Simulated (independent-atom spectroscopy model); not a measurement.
**X-ray reflectivity of Hf / Sn / LiNbO₃ / Si₃N₄ / SiO₂**

Calculated: specular X-ray reflectivity by Parratt recursion with Névot-Croce roughness and Henke factors; no beam divergence or background; θ is the grazing angle of incidence, not 2θ. Photon energy 8047.8 eV; layers from the top.

```
 layer  density (g/cm³)  thickness (nm)  roughness of its top (nm)
    Hf            12.55             2.9                       0.27
    Sn             6.57            4.58                       0.86
LiNbO₃             4.24            6.29                       0.76
 Si₃N₄             3.08            2.37                       0.79
  SiO₂              2.2       substrate                        0.4
```

| θ (°) | log₁₀ R |
| --- | --- |
| 0.1 | -0.02 |
| 0.15 | -0.03 |
| 0.2 | -0.05 |
| 0.25 | -0.08 |
| 0.3 | -0.16 |
| 0.35 | -0.34 |
| 0.4 | -0.59 |
| 0.45 | -0.78 |
| 0.5 | -0.92 |
| 0.55 | -1.11 |
| 0.6 | -1.38 |
| 0.65 | -1.61 |
| 0.7 | -1.74 |
| 0.75 | -1.82 |
| 0.8 | -1.91 |
| 0.85 | -2.03 |
| 0.9 | -2.14 |
| 0.95 | -2.23 |
| 1 | -2.33 |
| 1.05 | -2.49 |
| 1.1 | -2.69 |
| 1.15 | -2.87 |
| 1.2 | -2.98 |
| 1.25 | -3.07 |
| 1.3 | -3.19 |
| 1.35 | -3.35 |
| 1.4 | -3.44 |
| 1.45 | -3.42 |
| 1.5 | -3.40 |
| 1.55 | -3.46 |
| 1.6 | -3.60 |
| 1.65 | -3.75 |
| 1.7 | -3.80 |
| 1.75 | -3.79 |
| 1.8 | -3.80 |
| 1.85 | -3.89 |
| 1.9 | -4.00 |
| 1.95 | -4.07 |
| 2 | -4.05 |
| 2.05 | -4.04 |
| 2.1 | -4.09 |
| 2.15 | -4.20 |
| 2.2 | -4.31 |
| 2.25 | -4.35 |
| 2.3 | -4.36 |
| 2.35 | -4.39 |
| 2.4 | -4.47 |
| 2.45 | -4.58 |
| 2.5 | -4.64 |
| 2.55 | -4.64 |
| 2.6 | -4.65 |
| 2.65 | -4.71 |
| 2.7 | -4.80 |
| 2.75 | -4.88 |
| 2.8 | -4.91 |
| 2.85 | -4.92 |
| 2.9 | -4.96 |
| 2.95 | -5.04 |
| 3 | -5.12 |
| 3.05 | -5.17 |

The reflectivity stays below one half from 0.35° on. Away from its ends the grid shows 2 minima deeper than 0.02 in log₁₀ R, and log₁₀ R is -5.2 at 3.05°.
